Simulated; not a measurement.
Input, command and steps of a relaxation.

```yaml
crystal:
  lattice:
    - [0.0, 3.7151458392, 3.7151458392]
    - [3.7151458392, 0.0, 3.7151458392]
    - [3.7151458392, 3.7151458392, 0.0]
  atoms:
    - { symbol: Nb, position: [0.625, 0.625, 0.625] }
    - { symbol: Nb, position: [0.125, 0.625, 0.625] }
    - { symbol: Nb, position: [0.625, 0.625, 0.125] }
    - { symbol: Nb, position: [0.625, 0.125, 0.625] }
    - { symbol: Pd, position: [0.0, 0.0, 0.0] }
    - { symbol: Pd, position: [0.25, 0.25, 0.25] }
basis:
  ecutwfc: 420
kpoints:
  mp_grid: { grid: [4, 4, 4] }
hamiltonian:
  xc: pbe
scf:
  occupations: { method: gaussian, width: 0.1 }
  lower_state_search: "off"
output:
  forces: true
  stress: true
  eigenvalues: true
relax:
  adjacent_minimum: "off"
  f_tol: 0.04
  max_steps: 70
  cell: { stress_tol: 0.4 }
```

```bash
dft run input.yaml --threads 1 --pin off --max-ram 2560MiB --backend cpu --events-out ev --progress --plain --runs-dir out
```

Method: DFT PBE, scalar-relativistic, plane waves, PAW.

Of 4 frames 4 are shown, positions in Å and forces in eV/Å; the SCF threshold varies from step to step. Steps run on the plane waves of an earlier cell, with a Pulay correction in the pressure. The basis is chosen afresh for the last frame, the zero of the energies, and at times for earlier ones too; energy and pressure step there, also at an unchanged geometry.

```xyz
6
Lattice="0.0000 3.7151 3.7151 3.7151 0.0000 3.7151 3.7151 3.7151 0.0000" Properties=species:S:1:pos:R:3:forces:R:3 pbc="T T T" step=1 free_energy_over_end_meV_per_atom=13.18 pressure_GPa=6.41
Nb    4.6439    4.6439    4.6439    0.0000    0.0000    0.0000
Nb    4.6439    2.7864    2.7864    0.0000    0.0000    0.0000
Nb    2.7864    2.7864    4.6439    0.0000    0.0000    0.0000
Nb    2.7864    4.6439    2.7864    0.0000    0.0000    0.0000
Pd    0.0000    0.0000    0.0000    0.0000    0.0000    0.0000
Pd    1.8576    1.8576    1.8576    0.0000    0.0000    0.0000
6
Lattice="0.0000 3.8144 3.8144 3.8144 0.0000 3.8144 3.8144 3.8144 0.0000" Properties=species:S:1:pos:R:3:forces:R:3 pbc="T T T" step=2 free_energy_over_end_meV_per_atom=13.02 pressure_GPa=-5.46
Nb    4.7680    4.7680    4.7680    0.0000    0.0000    0.0000
Nb    4.7680    2.8608    2.8608    0.0000    0.0000    0.0000
Nb    2.8608    2.8608    4.7680    0.0000    0.0000    0.0000
Nb    2.8608    4.7680    2.8608    0.0000    0.0000    0.0000
Pd    0.0000    0.0000    0.0000    0.0000    0.0000    0.0000
Pd    1.9072    1.9072    1.9072    0.0000    0.0000    0.0000
6
Lattice="0.0000 3.7675 3.7675 3.7675 0.0000 3.7675 3.7675 3.7675 0.0000" Properties=species:S:1:pos:R:3:forces:R:3 pbc="T T T" step=3 free_energy_over_end_meV_per_atom=0.18 pressure_GPa=-0.39
Nb    4.7093    4.7093    4.7093    0.0000    0.0000    0.0000
Nb    4.7093    2.8256    2.8256    0.0000    0.0000    0.0000
Nb    2.8256    2.8256    4.7093    0.0000    0.0000    0.0000
Nb    2.8256    4.7093    2.8256    0.0000    0.0000    0.0000
Pd    0.0000    0.0000    0.0000    0.0000    0.0000    0.0000
Pd    1.8837    1.8837    1.8837    0.0000    0.0000    0.0000
6
Lattice="0.0000 3.7675 3.7675 3.7675 0.0000 3.7675 3.7675 3.7675 0.0000" Properties=species:S:1:pos:R:3:forces:R:3 pbc="T T T" step=4 free_energy_over_end_meV_per_atom=0.00 pressure_GPa=-0.40
Nb    4.7093    4.7093    4.7093    0.0000    0.0000    0.0000
Nb    4.7093    2.8256    2.8256    0.0000    0.0000    0.0000
Nb    2.8256    2.8256    4.7093    0.0000    0.0000    0.0000
Nb    2.8256    4.7093    2.8256    0.0000    0.0000    0.0000
Pd    0.0000    0.0000    0.0000    0.0000    0.0000    0.0000
Pd    1.8837    1.8837    1.8837    0.0000    0.0000    0.0000
```

The start puts this composition into another compound's structure type, which needn't suit it. At the end the space group is Fd-3m (tolerance 0.05 Å).

It took 9.6 s on 1 thread of Intel(R) Xeon(R) 6975P-C (Granite Rapids), on a shared host, peak memory 0.44 GiB.

The k mesh is coarse. Spin polarisation was left out, and a magnetic state may lie lower.